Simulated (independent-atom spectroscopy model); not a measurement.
Calculated for a thin film: kinematic factor at the mean atomic weight, Rutherford cross section in the laboratory frame with L'Ecuyer screening, area = atoms × cross section. Energy loss, isotope splitting and nuclear resonances are left out, resolution is ideal, and atoms about as light as the ion give no peak. Conditions: 2.3 MeV ⁴He ions, scattering angle 120°.

Task: Which composition gives this spectrum?

```
energy (keV)  relative intensity
        1874                43.6
        1959                60.7
        2116               100.0
```

In this model the signal per atom, relative to the largest, is 0.218 for the peak at 1874, 0.303 for the peak at 1959, 1.00 for the peak at 2116.

A. Nd₂Ni₁₂As₇
B. NdNi₂As₂
C. Nd₂NiAs₄
D. NdNiAs

Result: B. Assignments: 1874 Ni, 1959 As, 2116 Nd. Intensity over signal per atom gives Ni 43.6/0.218 ≈ 200, As 60.7/0.303 ≈ 200, Nd 100.0/1.00 ≈ 100, in the ratio 2 : 2 : 1.
